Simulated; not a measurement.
An input:

Input:
```yaml
crystal:
  lattice:
    - [7.0259933664, 0.0, 0.0]
    - [0.0, 13.4130713673, 0.0]
    - [0.0, 0.0, 7.1058567372]
  atoms:
    - { symbol: Hf, position: [0.016267487, 0.9045553403, 0.3231988208] }
    - { symbol: Hf, position: [0.983732513, 0.0954446597, 0.6768011792] }
    - { symbol: Hf, position: [0.483732513, 0.0954446597, 0.8231988208] }
    - { symbol: Hf, position: [0.516267487, 0.9045553403, 0.1768011792] }
    - { symbol: Hf, position: [0.516267487, 0.5954446597, 0.1768011792] }
    - { symbol: Hf, position: [0.483732513, 0.4045553403, 0.8231988208] }
    - { symbol: Hf, position: [0.983732513, 0.4045553403, 0.6768011792] }
    - { symbol: Hf, position: [0.016267487, 0.5954446597, 0.3231988208] }
    - { symbol: Hf, position: [0.8561501021, 0.8764347286, 0.8339104113] }
    - { symbol: Hf, position: [0.1438498979, 0.1235652714, 0.1660895887] }
    - { symbol: Hf, position: [0.6438498979, 0.1235652714, 0.3339104113] }
    - { symbol: Hf, position: [0.3561501021, 0.8764347286, 0.6660895887] }
    - { symbol: Hf, position: [0.3561501021, 0.6235652714, 0.6660895887] }
    - { symbol: Hf, position: [0.6438498979, 0.3764347286, 0.3339104113] }
    - { symbol: Hf, position: [0.1438498979, 0.3764347286, 0.1660895887] }
    - { symbol: Hf, position: [0.8561501021, 0.6235652714, 0.8339104113] }
    - { symbol: Hf, position: [0.1832685681, 0.75, 0.0026804415] }
    - { symbol: Hf, position: [0.8167314319, 0.25, 0.9973195585] }
    - { symbol: Hf, position: [0.3167314319, 0.25, 0.5026804415] }
    - { symbol: Hf, position: [0.6832685681, 0.75, 0.4973195585] }
    - { symbol: Ge, position: [0.6993334268, 0.9591907525, 0.5348657929] }
    - { symbol: Ge, position: [0.3006665732, 0.0408092475, 0.4651342071] }
    - { symbol: Ge, position: [0.8006665732, 0.0408092475, 0.0348657929] }
    - { symbol: Ge, position: [0.1993334268, 0.9591907525, 0.9651342071] }
    - { symbol: Ge, position: [0.1993334268, 0.5408092475, 0.9651342071] }
    - { symbol: Ge, position: [0.8006665732, 0.4591907525, 0.0348657929] }
    - { symbol: Ge, position: [0.3006665732, 0.4591907525, 0.4651342071] }
    - { symbol: Ge, position: [0.6993334268, 0.5408092475, 0.5348657929] }
    - { symbol: Ge, position: [0.322253179, 0.75, 0.354195808] }
    - { symbol: Ge, position: [0.677746821, 0.25, 0.645804192] }
    - { symbol: Ge, position: [0.177746821, 0.25, 0.854195808] }
    - { symbol: Ge, position: [0.822253179, 0.75, 0.145804192] }
    - { symbol: Ge, position: [0.0553036152, 0.75, 0.6127834182] }
    - { symbol: Ge, position: [0.9446963848, 0.25, 0.3872165818] }
    - { symbol: Ge, position: [0.4446963848, 0.25, 0.1127834182] }
    - { symbol: Ge, position: [0.5553036152, 0.75, 0.8872165818] }
kpoints:
  mp_grid: { grid: [6, 3, 6] }
hamiltonian:
  xc: r2scan
  pseudopotentials: { kind: paw }
scf:
  occupations: { method: gaussian, width: 0.05 }
relax:
  f_tol: 0.01
  max_steps: 60
  cell: { stress_tol: 0.015 }
output: { eigenvalues: true }
```

Question: How many symmetry operations and irreducible k-points will the run report?

Answer: 8 operations, 32 of 108 k-points.

Question: With a cutoff of 500 eV, how many plane waves at Γ?

Answer: 17025.

It took very roughly 2.9 core-hours on shared server cores.

Space group Pnma. The first step of the workflow began from a Materials Project structure, measured or hypothetical; the Crystallography Open Database copy checked does not list it. Whether it is the stable phase at ambient conditions was not checked. The cell was relaxed with r²SCAN under the symmetry of its start; its stability against distortions is not shown here. No spin polarisation was allowed. Spin–orbit coupling is left out wherever it is not named.

Potentials: the later of the program's two PAW sets.

The program is a plane-wave DFT code.
